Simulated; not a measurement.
**Profile along the P–B line in hypothetical BP (rock salt)**

hypothetical BP (rock salt)

```
BP
1.0
    0.00000     2.16028     2.16028
    2.16028     0.00000     2.16028
    2.16028     2.16028     0.00000
P B
1 1
Direct
  0.00000   0.00000   0.00000
  0.50000   0.50000   0.50000
```

Fields along a shortest P–B line of a {100} plane (2.16 Å), from P to B, interpolated on the slice's grid (step about 0.2 Å). All values below come from PBE (plane waves to 420 eV, PAW, scalar-relativistic). k mesh 18×18×18. Near the nuclei the fields are pseudised (PAW); where an atom keeps semicore shells as valence, they peak there. BP was placed on the rocksalt prototype; in this space group it isn't among the measured cells at hand, so it is a hypothetical phase, unless it forms under other conditions; the measured ambient cells at hand have space group No. 216. BP was relaxed with its symmetry unable to fall.

```json
[
 {"distance from P (Å)": "0.00", "valence electron density (e/Å³)": "0.03", "electron localisation function": "x"},
 {"distance from P (Å)": "0.22", "valence electron density (e/Å³)": "0.12", "electron localisation function": "x"},
 {"distance from P (Å)": "0.43", "valence electron density (e/Å³)": "0.47", "electron localisation function": "0.21"},
 {"distance from P (Å)": "0.65", "valence electron density (e/Å³)": "0.75", "electron localisation function": "0.78"},
 {"distance from P (Å)": "0.86", "valence electron density (e/Å³)": "0.71", "electron localisation function": "0.86"},
 {"distance from P (Å)": "1.08", "valence electron density (e/Å³)": "0.59", "electron localisation function": "0.83"},
 {"distance from P (Å)": "1.30", "valence electron density (e/Å³)": "0.58", "electron localisation function": "0.81"},
 {"distance from P (Å)": "1.51", "valence electron density (e/Å³)": "0.66", "electron localisation function": "0.72"},
 {"distance from P (Å)": "1.73", "valence electron density (e/Å³)": "0.67", "electron localisation function": "0.32"},
 {"distance from P (Å)": "1.94", "valence electron density (e/Å³)": "0.43", "electron localisation function": "x"},
 {"distance from P (Å)": "2.16", "valence electron density (e/Å³)": "0.24", "electron localisation function": "x"}
]
```

x: too close to a nucleus for the ELF to mean much.

Density on the P–B line (2.16 Å) at the local density minimum between its two maxima, 1.2 Å from P: 0.57 e/Å³. ELF at that point: 0.8. ELF maximum in the middle third of the P–B line: 0.86, 0.9 Å from P.
